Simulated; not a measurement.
Computed energy against volume: PbS (rock salt)

PbS (rock salt)

```xyz
2
Lattice="0.0000 3.0046 3.0046 3.0046 0.0000 3.0046 3.0046 3.0046 0.0000" Properties=species:S:1:pos:R:3 pbc="T T T"
Pb     0.0000     0.0000     0.0000
S      3.0046     3.0046     3.0046
```

This relaxed cell (volume V₀) is scaled evenly in all directions, its shape held. Symmetry pins the atoms to their sites.

Level of theory: PBE (plane waves to 420 eV, PAW, scalar-relativistic). k mesh 10×10×10 (Γ-centred), Fermi-Dirac smearing 0.05 eV. Energies are smeared free energies. Stress and pressure are positive under compression. PbS was relaxed with its symmetry unable to fall. Spin-orbit coupling is left out, though Pb is heavy. The PAW data are the program's earlier set. The relaxation of PbS began in Pnma and ended in this group. The zero of ΔE is the relaxed starting cell.

```csv
V (Å³/atom),ΔE (kJ/mol of atoms),P (GPa)
24.412,5.18,6.95
24.954,3.19,5.26
25.497,1.73,3.73
26.039,0.74,2.35
26.582,0.18,1.11
27.124,0.00,0.00
27.667,0.17,-1.01
28.209,0.65,-1.91
28.751,1.40,-2.71
29.294,2.41,-3.44
29.836,3.64,-4.09
```

Derived quantities:

Pressure at the smallest volume: 6.95 GPa
Energy cost of the largest compression: 53.7 meV/atom
Energy cost of the largest expansion: 37.7 meV/atom
Bulk modulus B₀ (third-order Birch-Murnaghan fit): 52.7 GPa
Pressure derivative B₀′ (fit): 4.3
Equilibrium volume of the fit: 27.12 Å³/atom
Pressure for 5 % compression (fit): 3.0 GPa

(Under strain, the slope of the energy per volume gives the stress and its curvature an elastic modulus.)
